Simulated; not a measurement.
## Is this Ag4Cl stable against decomposition?

All numbers below come from DFT PBE, scalar-relativistic, plane waves, PAW. Settings: cutoff 420 eV, Γ-centred meshes spaced at most about 0.3 Å⁻¹, and about 0.25 Å⁻¹ or finer for metals (2π included), Gaussian smearing. No spin polarisation.

Energies over the elements count from the elements' standard structures at the same level (Cl₂ as a molecule), with no fitted energy shifts.

Temperature and zero-point effects are left out. A magnetic state wasn't ruled out in cells without spin, among them Ag4Cl Im-3m.

The competitors are the elements and 2 reference phases of this chemical system (from databases or known types: Ag2Cl3, AgCl), relaxed at the same level; other known phases may be missing.

The candidate was reached from: MnGa4 type (Im-3m).

```yaml
crystal:
  lattice:
    - [-3.09571, 3.09571, 3.09571]
    - [3.09571, -3.09571, 3.09571]
    - [3.09571, 3.09571, -3.09571]
  atoms:
    - { symbol: Ag, position: [0.00000, 0.00000, 0.50000] }
    - { symbol: Ag, position: [0.00000, 0.50000, 0.00000] }
    - { symbol: Ag, position: [0.50000, 0.00000, 0.00000] }
    - { symbol: Ag, position: [0.50000, 0.50000, 0.50000] }
    - { symbol: Cl, position: [0.00000, 0.00000, 0.00000] }
```

**Question.** Into what would it decompose?

**Answer.** Its formation energy is 0.519 eV/atom. The lowest competing mixture at this composition is this:

| phase | space group | source | share of atoms | ΔE_f (eV/atom) |
| --- | --- | --- | --- | --- |
| Ag | - | element | 0.6000 | -0.0048 |
| AgCl | Fm-3m (No. 225) | textbook type | 0.4000 | -0.452 |

The lowest database cell of Ag (-0.0048) lies slightly below the reference, hence the non-zero entry.

The mixture lies at -0.184 eV/atom, and the candidate lies 0.70 eV/atom above it. The candidate matches no cell in the subsets of the Crystallography Open Database and the Materials Project at hand. The margin is far too high for a likely synthesis.
